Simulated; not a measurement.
**An O vacancy in rocksalt MgO, 63 atoms, charge +2**

The calculation used DFT, PBEsol, PAW, plane waves.

The input as it was run:

```yaml
crystal:
  lattice:
    - [8.428808, 0.000000, 0.000000]
    - [0.000000, 8.428808, 0.000000]
    - [0.000000, 0.000000, 8.428808]
  atoms:
    - { symbol: O, position: [0.249072, 0.998061, 0.996712] }
    - { symbol: O, position: [0.251170, 0.001184, 0.497748] }
    - { symbol: O, position: [0.251557, 0.499749, 0.998274] }
    - { symbol: O, position: [0.750567, 0.001734, 0.997070] }
    - { symbol: O, position: [0.750797, 0.998743, 0.501691] }
    - { symbol: O, position: [0.748214, 0.499225, 0.000119] }
    - { symbol: O, position: [0.750745, 0.505892, 0.501052] }
    - { symbol: O, position: [0.003747, 0.244493, 0.996000] }
    - { symbol: O, position: [0.995668, 0.250281, 0.499402] }
    - { symbol: O, position: [0.001298, 0.749721, 0.999407] }
    - { symbol: O, position: [0.005315, 0.745590, 0.498616] }
    - { symbol: O, position: [0.498887, 0.254706, 0.997251] }
    - { symbol: O, position: [0.499314, 0.249241, 0.503950] }
    - { symbol: O, position: [0.504094, 0.750033, 0.001794] }
    - { symbol: O, position: [0.505774, 0.747218, 0.503423] }
    - { symbol: O, position: [0.000771, 0.999534, 0.248296] }
    - { symbol: O, position: [0.998146, 0.001207, 0.753529] }
    - { symbol: O, position: [0.997152, 0.501273, 0.249966] }
    - { symbol: O, position: [0.003089, 0.494585, 0.753036] }
    - { symbol: O, position: [0.501481, 0.000673, 0.253739] }
    - { symbol: O, position: [0.502297, 0.002041, 0.756410] }
    - { symbol: O, position: [0.495989, 0.496668, 0.255731] }
    - { symbol: O, position: [0.501591, 0.501117, 0.752804] }
    - { symbol: O, position: [0.247762, 0.251638, 0.251606] }
    - { symbol: O, position: [0.249775, 0.248385, 0.750060] }
    - { symbol: O, position: [0.247934, 0.745748, 0.252105] }
    - { symbol: O, position: [0.250174, 0.750708, 0.754406] }
    - { symbol: O, position: [0.749903, 0.248981, 0.249100] }
    - { symbol: O, position: [0.747886, 0.251213, 0.748881] }
    - { symbol: O, position: [0.746164, 0.749016, 0.251790] }
    - { symbol: O, position: [0.753551, 0.750526, 0.748268] }
    - { symbol: Mg, position: [0.999951, 0.998486, 0.998612] }
    - { symbol: Mg, position: [0.998787, 0.000033, 0.495840] }
    - { symbol: Mg, position: [0.999687, 0.500765, 0.997806] }
    - { symbol: Mg, position: [0.997830, 0.498936, 0.498277] }
    - { symbol: Mg, position: [0.502056, 0.999913, 0.998714] }
    - { symbol: Mg, position: [0.497355, 0.002190, 0.502527] }
    - { symbol: Mg, position: [0.497227, 0.502800, 0.000150] }
    - { symbol: Mg, position: [0.503172, 0.499767, 0.499792] }
    - { symbol: Mg, position: [0.251017, 0.248230, 0.999604] }
    - { symbol: Mg, position: [0.250559, 0.254077, 0.501923] }
    - { symbol: Mg, position: [0.251141, 0.747469, 0.999877] }
    - { symbol: Mg, position: [0.248487, 0.749657, 0.499619] }
    - { symbol: Mg, position: [0.749034, 0.247076, 0.002663] }
    - { symbol: Mg, position: [0.752792, 0.248408, 0.501381] }
    - { symbol: Mg, position: [0.752461, 0.752087, 0.994714] }
    - { symbol: Mg, position: [0.749928, 0.748363, 0.501053] }
    - { symbol: Mg, position: [0.248749, 0.997127, 0.250927] }
    - { symbol: Mg, position: [0.252113, 0.998644, 0.748932] }
    - { symbol: Mg, position: [0.243194, 0.499143, 0.247585] }
    - { symbol: Mg, position: [0.248971, 0.501432, 0.748350] }
    - { symbol: Mg, position: [0.750677, 0.999510, 0.248732] }
    - { symbol: Mg, position: [0.745110, 0.003359, 0.752576] }
    - { symbol: Mg, position: [0.747758, 0.499312, 0.253286] }
    - { symbol: Mg, position: [0.753238, 0.502713, 0.747806] }
    - { symbol: Mg, position: [0.000100, 0.248392, 0.248230] }
    - { symbol: Mg, position: [0.003802, 0.250221, 0.747627] }
    - { symbol: Mg, position: [0.001602, 0.746207, 0.250518] }
    - { symbol: Mg, position: [0.001002, 0.748893, 0.747815] }
    - { symbol: Mg, position: [0.497595, 0.246034, 0.246160] }
    - { symbol: Mg, position: [0.501405, 0.250092, 0.750653] }
    - { symbol: Mg, position: [0.498465, 0.747936, 0.248205] }
    - { symbol: Mg, position: [0.497574, 0.750655, 0.744496] }
  symmetry: { detect: false }
kpoints:
  mp_grid: { grid: [1, 1, 1], shift: [0.25, 0.25, 0.25] }
hamiltonian:
  xc: pbesol
total_charge: 2
scf:
  occupations: { method: fermi_dirac, width: 0.01 }
relax:
  f_tol: 0.03
  max_steps: 80
  escape_saddle: false
  adjacent_minimum: "off"
output:
  forces: true
  eigenvalues: true
  populations: true
  charged_corrections: { epsilon: 9.8 }
  write_density: true
  write_potential: true
  elf: true
  volumetric_format: npy
```

Started with:

```sh
dft run in.yaml --threads 4 --pin off --max-ram 42750MiB --runs-dir r --events-out ev --progress --plain --backend cuda --devices 0, --max-vram 37GiB
```

Output (machine lines and repeated set-up lines are left out; […] marks rows cut from tables):

```
Pseudopotentials: kind: paw
Functional definition: PBEsol
  exchange = pbesol_x
  correlation = pbesol_c
Crystal: 63 atoms, lattice volume = 598.823 Å³
Basis set: ecut = 420 eV, 11753 PW (Γ), exchange–correlation on 120×120×120 points (8 copies of the dense FFT grid, shifted against one another)
Bands: 315, of which v1, the nominal top of the filled ones, is band 252 counted from 1 (251 counted from 0)
Symmetry: 1 space group operations
k-points: 1
Non-local potential: O, projectors of the file, l = 0: 2, l = 1: 2, l = 2: 1
Non-local potential: Mg, projectors of the file, l = 0: 3, l = 1: 2, l = 2: 1
PAW form: soft (Blöchl's): semilocal exchange-correlation on the pseudo side does not see the compensation charge
PAW frozen core: O, regenerated for the run's functional, and the local potential with it (the file was generated under x = pbe(κ = 0.804, μ = 0.2195149727645171), c = pbe(β = 0.06672455060314922))
PAW frozen core: Mg, regenerated for the run's functional, and the local potential with it (the file was generated under x = pbe(κ = 0.804, μ = 0.2195149727645171), c = pbe(β = 0.06672455060314922))
PAW one-centre angular grid: O, 110 points (default); XC on 64 Gauss nodes
PAW one-centre angular grid: Mg, 110 points (default); XC on 64 Gauss nodes
Initial density: superposition of atomic densities (neutral atoms scaled as one to the charged cell's electrons: chi_scale 0, normalization atom), corrected by the library's trained network
Initial wavefunctions: pseudopotential atomic-orbital guess
Functional: x = pbesol(κ = 0.804, μ = 0.12345679012345678), c = pbesol(β = 0.046)
SCF iter   1: F=—  HF=-78683.440232 eV  |F-HF|=—  |Δ(HF+E_count)|=         —  Δρ=1.76e-2  dr2=6.67e0  ethr=1.77e-3  ⟨swp⟩=6.0  Hψ=1344  notcnv=0  defer=11
preconditioner: auto → Resta (q_TF=auto, 2.651 Å⁻¹)  ε∞=3.4  [insulator: Δε(μ)=2.586 eV  Ē_g=15.412 eV  σ=0.010 eV  W_gap=1.00  n_scr=178 (ndim 8)  ℏωp=23.9 eV  f_vac=0.000  D(μ)=0.00/eV (n_scr^D=0)  ε∞_Penn≈3.4]
SCF iter   2: F=—  HF=-78681.812482 eV  |F-HF|=—  |Δ(HF+E_count)|=    1.63e0  Δρ=1.02e-2  dr2=2.23e0  ethr=1.32e-3  ⟨swp⟩=2.0  Hψ=368  notcnv=0  defer=58
SCF iter   3: F=—  HF=-78681.088807 eV  |F-HF|=—  |Δ(HF+E_count)|=   7.24e-1  Δρ=2.46e-3  dr2=5.78e-2  ethr=4.43e-4  ⟨swp⟩=4.0  Hψ=488  notcnv=0  defer=58
[…]
SCF 1 converged in 7 iterations: F = -78681.064938 eV  dr2 = 3.41e-6
  greatest PAW one-centre occupation: 1.000 electrons in one spin orbital (limit 2), on the Mg atom at site 46 (counted from 0), in its partial waves of l = 0
relax step   1: F+E_penalty+E_count = -78681.06493827 eV  Δ(F+E_penalty+E_count) = +0.000e0 eV  max|allowed force component| = 2.892e0 eV/Å  Δτ_max = 0.0000 Å  (7 SCF iters, dr2 threshold 2.25e-5 eV, accepted)
Initial density: handed on by an earlier stage of this run
Initial wavefunctions: those handed on with the density
[…]
preconditioner: auto → Resta (q_TF=auto, 2.651 Å⁻¹)  ε∞=3.4  [insulator: Δε(μ)=2.297 eV  Ē_g=15.491 eV  σ=0.010 eV  W_gap=1.00  n_scr=178 (ndim 8)  ℏωp=23.9 eV  f_vac=0.002  D(μ)=0.00/eV (n_scr^D=0)  ε∞_Penn≈3.4]
[…]
SCF 2 converged in 6 iterations: F = -78683.021919 eV  dr2 = 1.37e-6
  greatest PAW one-centre occupation: 1.000 electrons in one spin orbital (limit 2), on the Mg atom at site 49 (counted from 0), in its partial waves of l = 0
relax step   2: F+E_penalty+E_count = -78683.02191944 eV  Δ(F+E_penalty+E_count) = -1.957e0 eV  max|allowed force component| = 9.222e-1 eV/Å  Δτ_max = 0.1450 Å  (6 SCF iters, dr2 threshold 1.00e-4 eV, accepted)
[…]
preconditioner: auto → Resta (q_TF=auto, 2.651 Å⁻¹)  ε∞=3.4  [insulator: Δε(μ)=2.995 eV  Ē_g=15.483 eV  σ=0.010 eV  W_gap=1.00  n_scr=178 (ndim 8)  ℏωp=23.9 eV  f_vac=0.010  D(μ)=0.00/eV (n_scr^D=0)  ε∞_Penn≈3.4]
relax step   3: F+E_penalty+E_count = -78683.48862233 eV  Δ(F+E_penalty+E_count) = -4.667e-1 eV  max|allowed force component| = 2.547e-1 eV/Å  Δτ_max = 0.0759 Å  (6 SCF iters, dr2 threshold 5.31e-5 eV, accepted)
preconditioner: auto → Resta (q_TF=auto, 2.651 Å⁻¹)  ε∞=3.4  [insulator: Δε(μ)=2.617 eV  Ē_g=15.462 eV  σ=0.010 eV  W_gap=1.00  n_scr=178 (ndim 8)  ℏωp=23.9 eV  f_vac=0.010  D(μ)=0.00/eV (n_scr^D=0)  ε∞_Penn≈3.4]
[…]
SCF 4 converged in 6 iterations: F = -78683.504134 eV  dr2 = 1.39e-8
  greatest PAW one-centre occupation: 1.000 electrons in one spin orbital (limit 2), on the Mg atom at site 38 (counted from 0), in its partial waves of l = 0
relax step   4: F+E_penalty+E_count = -78683.50413442 eV  Δ(F+E_penalty+E_count) = -1.551e-2 eV  max|allowed force component| = 1.422e-2 eV/Å  Δτ_max = 0.0158 Å  (6 SCF iters, dr2 threshold 4.95e-6 eV, accepted)
[…]
preconditioner: auto → Resta (q_TF=auto, 2.651 Å⁻¹)  ε∞=3.4  [insulator: Δε(μ)=2.661 eV  Ē_g=15.464 eV  σ=0.010 eV  W_gap=1.00  n_scr=178 (ndim 8)  ℏωp=23.9 eV  f_vac=0.010  D(μ)=0.00/eV (n_scr^D=0)  ε∞_Penn≈3.4]
[…]
SCF iter   5: F=-78683.504134 eV  HF=-78683.504134 eV  |F-HF|=0.00e0  |Δ(HF+E_count)|=   6.20e-9  Δρ=5.02e-7  dr2=7.40e-10  ethr=2.01e-12  ⟨swp⟩=2.0  Hψ=501  notcnv=0
SCF iter   6: F=-78683.504134 eV  HF=-78683.504134 eV  |F-HF|=4.37e-11  |Δ(HF+E_count)|=  5.82e-11  Δρ=1.89e-7  dr2=1.09e-10  ethr=1.00e-12  ⟨swp⟩=5.0  Hψ=1424  notcnv=0
SCF 5 converged in 6 iterations: F = -78683.504134 eV  dr2 = 1.09e-10
relax step   5: F+E_penalty+E_count = -78683.50413442 eV  Δ(F+E_penalty+E_count) = -4.147e-9 eV  max|allowed force component| = 1.423e-2 eV/Å  Δτ_max = 0.0000 Å  (6 SCF iters, accepted)
SCF converged after 6 iterations
Free energy (F): -78683.504134 eV
Harris-Foulkes:  -78683.504134 eV  (|F-HF|=4.37e-11)
Internal energy: -78683.504134 eV  (E = F + TS)
E sigma→0 (E₀):  -78683.504134 eV
Fermi energy:    9.095953 eV
--- Per-component energies (eV) ---
  E_band       = -9413.516409
  E_kinetic    = 7955.502291
  E_local      = -51950.308779  (includes V_loc(G=0)·N_el)
  E_nonlocal   = 4548.575158
  E_hartree    = 18061.382362
  E_xc         = -3232.630056
  E_vxc        = -4165.146299  (∫ρ·V_xc dr)
  E_paw        = -13705.152507  (= ΣΔE_a)
  E_vpaw       = -1924.981757  (= ΣTr[D̂ρ^β])
  E_aug_tail   = 0.077462  (compensation charges beyond the density's cutoff)
  E_ewald      = -40363.927583
  E_core_change = 2.977518  (= ΣΔE_core)
  E_smearing   = -0.000000  (= −TS)
  E_closure    = 0.000000  (closes the sum)
  E_deformation_potential = 36.312430  (in the stress; not in F)
  Σ components = -78683.504134   (vs F -78683.504134, Δ=0.00e0)
--- Forces (eV/Å), atoms counted from 1 ---
  atom   1  O     -0.00114922    -0.00295852    -0.00133093
  atom   2  O     -0.00165994     0.00387670    -0.00204007
  atom   3  O     -0.00256655     0.00012718    -0.00188443
  atom   4  O     -0.00004648    -0.00159483    -0.00055601
  atom   5  O      0.00005445     0.00005741    -0.00027458
  atom   6  O      0.00190651    -0.00026020    -0.00072655
  atom   7  O     -0.00494601    -0.00177574    -0.00238092
  atom   8  O      0.00315157     0.00367347     0.00026168
  atom   9  O      0.00320546     0.00460392    -0.00193984
  atom  10  O      0.00412204    -0.00413716    -0.00022629
  atom  11  O      0.00293397    -0.00442835    -0.00104616
  atom  12  O     -0.00355841     0.00383539     0.00035862
  atom  13  O     -0.00340986     0.00063217    -0.00189964
  atom  14  O     -0.00550504    -0.00267424     0.00034702
  atom  15  O     -0.00604569    -0.00036034    -0.00113913
  atom  16  O      0.00444850    -0.00169445     0.00376220
  atom  17  O      0.00416381    -0.00110427    -0.00481711
  atom  18  O      0.00300170    -0.00026635     0.00503078
  atom  19  O      0.00465153     0.00090164    -0.00762112
  atom  20  O     -0.00480437    -0.00113995     0.00434687
  atom  21  O     -0.00478190    -0.00143667    -0.00447108
  atom  22  O     -0.00342741     0.00040144    -0.00019622
  atom  23  O     -0.00434480     0.00330973    -0.00125593
  atom  24  O     -0.00408433     0.00063238     0.00091805
  atom  25  O     -0.00298416     0.00192312    -0.00296565
  atom  26  O     -0.00314008    -0.00318301     0.00355172
  atom  27  O     -0.00201695    -0.00422720    -0.00666658
  atom  28  O      0.00288276     0.00236380     0.00188516
  atom  29  O      0.00207437     0.00363266    -0.00413797
  atom  30  O      0.00034748    -0.00385732     0.00332210
  atom  31  O      0.00216327    -0.00358754    -0.00549157
  atom  32  Mg    -0.00917973     0.00305678    -0.00105612
  atom  33  Mg    -0.00464102     0.00133888     0.00080744
  atom  34  Mg    -0.00529248    -0.00151897     0.00038130
  atom  35  Mg    -0.00203670    -0.00263935     0.00242889
  atom  36  Mg     0.01086661     0.00118732     0.00091306
  atom  37  Mg     0.00643698    -0.00081696    -0.00040871
  atom  38  Mg     0.00666119    -0.00093350     0.00434973
  atom  39  Mg    -0.00223866     0.00123219    -0.00075730
  atom  40  Mg     0.00082097    -0.00368280    -0.00073193
  atom  41  Mg     0.00799306     0.00186536     0.00252105
  atom  42  Mg     0.00269997     0.00559574     0.00387246
  atom  43  Mg     0.00512554    -0.00139374    -0.00087067
  atom  44  Mg    -0.00167398    -0.00849306     0.00056536
  atom  45  Mg    -0.00495842    -0.00462149     0.00099895
  atom  46  Mg    -0.00189510     0.00882189     0.00112804
  atom  47  Mg     0.00092993     0.00503620     0.00006912
  atom  48  Mg     0.00192772     0.00108708    -0.00294649
  atom  49  Mg     0.00059417     0.00307168     0.00662545
  atom  50  Mg     0.00761228     0.00024749     0.00042692
  atom  51  Mg     0.00472891    -0.00249674    -0.00145736
  atom  52  Mg    -0.00224959     0.00210181    -0.00837001
  atom  53  Mg     0.00018243     0.00121668     0.00956000
  atom  54  Mg    -0.00543076    -0.00000518    -0.00460646
  atom  55  Mg    -0.00143241     0.00012627     0.00708276
  atom  56  Mg    -0.01063603    -0.01123296    -0.00902623
  atom  57  Mg    -0.00806898    -0.00843797     0.00977825
  atom  58  Mg    -0.00851445     0.01039308    -0.01075357
  atom  59  Mg    -0.01007109     0.00857744     0.01422997
  atom  60  Mg     0.00921431    -0.00629862    -0.00564533
  atom  61  Mg     0.00867753    -0.00719882     0.00739662
  atom  62  Mg     0.01181098     0.00659923    -0.00775935
  atom  63  Mg     0.01140370     0.00690055     0.01053275
  max |Σ_I F_I| component: 2.96e-5 eV/Å
--- Charged-cell corrections in eV (Makov–Payne, q = +2.000 e, ε = 9.800) ---
  F (periodic)     = -78683.504134  (uncorrected; the corrections below are reported, never added to it)
  E_corr1          = +0.989224  (monopole, q²α_M/2εL)
  F Makov-Payne    = -78682.514911  (F + E_corr1; no measured alignment; for a localised charge, not one spread in a band: unchecked)
--- Band table (eV) ---
  k-point 0: bands = ["-64.1390", "-64.1378", "-64.1370", "-64.1362", "-64.1356", "-64.1338", "-63.9575", "-63.9567", "-63.9565", "-63.9557", "-63.9553", "-63.9549", "-63.9546", "-63.9541", "-63.9538", "-63.9531", "-63.9528", "-63.9519", "-63.7395", "-63.7362", "-63.7360", "-63.7359", "-63.7340", "-63.7339", "-63.7333", "-63.7328", "-63.7319", "-63.7310", "-63.7301", "-63.7298", "-63.7293", "-63.7 …
--- Relaxed structure (5 steps of the walk, 5 accepted, 0 SCFs on fresh bases) ---
  F+E_penalty+E_count = -78683.50413442 eV   max|allowed force component| = 1.423e-2 eV/Å
  atoms:
    - { symbol: O, position: [0.2500446735391347, 0.9996633364425934, 0.9999592144131841] }
    - { symbol: O, position: [0.2500505477240883, -0.0004034403217574362, 0.4999727462191717] }
    - { symbol: O, position: [0.2500626861582666, 0.4996430834890591, 0.9999610369987025] }
    - { symbol: O, position: [0.7500500360781298, -0.0003468946754110236, 0.9999581367255072] }
    - { symbol: O, position: [0.7500509086618294, 0.9996249260085535, 0.49995000967395276] }
    - { symbol: O, position: [0.7500297173288598, 0.4996414784719453, -5.044461834422407e-5] }
    - { symbol: O, position: [0.7501226774379672, 0.4996650522257181, 0.4999825798689656] }
    - { symbol: O, position: [0.0015251210278683445, 0.25111348850944987, 0.9999598752774168] }
    - { symbol: O, position: [1.0058315322498756, 0.2554219200342007, 0.49991266653959915] }
    - { symbol: O, position: [0.0015313073749522756, 0.7481553081008312, 0.9999464530213416] }
    - { symbol: O, position: [0.005798066350191536, 0.7439124072908232, 0.4999614102037048] }
    - { symbol: O, position: [0.4985439492073955, 0.2511251070605727, 0.9999412220300467] }
    - { symbol: O, position: [0.49431395768800107, 0.25536850455451016, 0.49996698530219136] }
    - { symbol: O, position: [0.4985819996385091, 0.7481621890702519, -7.541855629911264e-5] }
    - { symbol: O, position: [0.49427238247088023, 0.743811499770073, 0.50002025067357] }
    - { symbol: O, position: [0.0015132338949936028, 0.999661746856409, 0.2514249697418151] }
    - { symbol: O, position: [1.00152983031986, -0.000360167169489812, 0.7484619777554082] }
    - { symbol: O, position: [1.0058386831962967, 0.4995994281738877, 0.25572135326174045] }
    - { symbol: O, position: [0.0057619031213097735, 0.49964260003571076, 0.7442644353670596] }
    - { symbol: O, position: [0.498554292530538, -0.00035789417022602277, 0.2514311652010452] }
    - { symbol: O, position: [0.49857654026714954, -0.00036048135281546847, 0.7484870256305315] }
    - { symbol: O, position: [0.49430823558951636, 0.49963807030283847, 0.2557236813455307] }
    - { symbol: O, position: [0.49425123914295255, 0.4996572315347363, 0.7441323937163513] }
    - { symbol: O, position: [0.2500122989679277, 0.25545856840982345, 0.2557758521549965] }
    - { symbol: O, position: [0.25004799050081883, 0.25538386491855314, 0.7442046444413482] }
    - { symbol: O, position: [0.25005360609229216, 0.7439113974870349, 0.25567805276133837] }
    - { symbol: O, position: [0.25010041207834177, 0.743862395107307, 0.7442020204213826] }
    - { symbol: O, position: [0.7500424973719321, 0.2511277994801373, 0.2514404729830623] }
    - { symbol: O, position: [0.7500361270528598, 0.2511233168314689, 0.7484591786378717] }
    - { symbol: O, position: [0.7500527605221489, 0.7481475997239856, 0.2514469465432443] }
    - { symbol: O, position: [0.7500174178114242, 0.7481735756943428, 0.7484935221239725] }
    - { symbol: Mg, position: [0.998898726178397, 0.9995954712130555, 0.9999498783539955] }
    - { symbol: Mg, position: [0.997663722892188, -0.0004509049491225576, 0.4999201854890074] }
    - { symbol: Mg, position: [0.9976696289709795, 0.4996430229189938, 0.9998648202689634] }
    - { symbol: Mg, position: [0.9804760407667388, 0.49966994404360415, 0.49993815281481824] }
    - { symbol: Mg, position: [0.5011681393796924, 0.9996296607539334, 0.9999442750019427] }
    - { symbol: Mg, position: [0.5023962982327143, -0.00026302770170886965, 0.49996430814500253] }
    - { symbol: Mg, position: [0.5023922757654534, 0.49966489126668073, -4.794012219081094e-5] }
    - { symbol: Mg, position: [0.5197104043020618, 0.4995818837410406, 0.4999495106872207] }
    - { symbol: Mg, position: [0.2500216363306024, 0.24726431463928353, 0.9998896982386447] }
    - { symbol: Mg, position: [0.24997018282211317, 0.2299911946253054, 0.49992991697731487] }
    - { symbol: Mg, position: [0.25003544945584905, 0.7519974128192932, 0.9999542651947869] }
    - { symbol: Mg, position: [0.25002922905717495, 0.7692440753301676, 0.49995808301264966] }
    - { symbol: Mg, position: [0.750047076795997, 0.24849489350074855, -6.417751889478903e-5] }
    - { symbol: Mg, position: [0.7500562646906204, 0.24726455445348894, 0.49991947432667505] }
    - { symbol: Mg, position: [0.7500582695524463, 0.7507774862042949, 0.9999365210825064] }
    - { symbol: Mg, position: [0.75005190069236, 0.7519974498001623, 0.4999682526530175] }
    - { symbol: Mg, position: [0.2500103122584117, 0.9995548144603836, 0.24755854041145464] }
    - { symbol: Mg, position: [0.250055819399791, 0.9996779036093538, 0.7523008176473492] }
    - { symbol: Mg, position: [0.24999685788105205, 0.49964361754798414, 0.2303325257420352] }
    - { symbol: Mg, position: [0.25000070823793497, 0.49964445424146936, 0.7695789101965218] }
    - { symbol: Mg, position: [0.7500503923145958, 0.9996065214920851, 0.24879792528759126] }
    - { symbol: Mg, position: [0.7500372697681994, -0.00036473582673057526, 0.7510881637637713] }
    - { symbol: Mg, position: [0.7500292344771109, 0.49962575210480925, 0.24757457948756992] }
    - { symbol: Mg, position: [0.7501170835887955, 0.4996506543693049, 0.7522918976513048] }
    - { symbol: Mg, position: [4.236202606082401e-5, 0.24964503175728608, 0.24991603978925253] }
    - { symbol: Mg, position: [6.270317659746396e-5, 0.24965200770284787, 0.7499349009181905] }
    - { symbol: Mg, position: [6.783716627761412e-5, 0.7496089137914471, 0.24999326319393095] }
    - { symbol: Mg, position: [5.3828184595446805e-5, 0.7496231844924622, 0.749861238187081] }
    - { symbol: Mg, position: [0.5000229811541131, 0.24965923464578627, 0.24995006287904717] }
    - { symbol: Mg, position: [0.5000077543489236, 0.24964204862248882, 0.7499213774673493] }
    - { symbol: Mg, position: [0.499976858492537, 0.7496079152129249, 0.24995780299782758] }
    - { symbol: Mg, position: [0.5000391202433032, 0.7496643412217592, 0.7499383139148539] }
--- Löwdin populations: 63 sites ---
  site symbol       q [e]
     0      O      7.3633
     1      O      7.3867
[…]
    61     Mg      8.4688
    62     Mg      8.4688
  spilling = 0.009304 (of n_electrons = 504.000000)
```

Total energies depend on the potentials used, so only differences within one code and one set of settings carry meaning.

Time: 17 s of wall time on one NVIDIA H100 with 4 processor threads, on a host shared with other runs; peak host memory 1.4 GiB.
